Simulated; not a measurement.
Input:

VC:
```cif
data_C4V4
_chemical_formula_sum 'V4 C4'
_space_group_name_H-M_alt 'Fm-3m'
_space_group_IT_number 225
_space_group_name_Hall '-F 4 2 3'
_cell_length_a 4.08758
_cell_length_b 4.08758
_cell_length_c 4.08758
_cell_angle_alpha 90.000
_cell_angle_beta 90.000
_cell_angle_gamma 90.000
loop_
_atom_site_label
_atom_site_type_symbol
_atom_site_symmetry_multiplicity
_atom_site_Wyckoff_symbol
_atom_site_fract_x
_atom_site_fract_y
_atom_site_fract_z
_atom_site_occupancy
V1 V 4 a 0.00000 0.00000 0.00000 1
C1 C 4 b 0.50000 0.50000 0.50000 1
```
(The calculation used a cell of 2 atoms; values per cell refer to that cell.)

This is the LDA-relaxed structure.

Task: All from the unnamed program at the LDA level (PAW), unless another level is named. Give the electronic character.

Result: metallic (no gap).

Task: Next, the density of states at the Fermi level?

Result: 0.53 states/eV per atom (mean over ±0.08 eV).

Task: Next, the formation energy from the elements (no fitted shifts)?

Result: -0.54 eV/atom.

Symmetry was held in the LDA relaxation; of distortions, only those at the zone centre were tested. No spin polarisation was allowed. The references are the lowest solids computed at this level, not always the standard phases.

Potentials: the later of the program's two PAW sets.
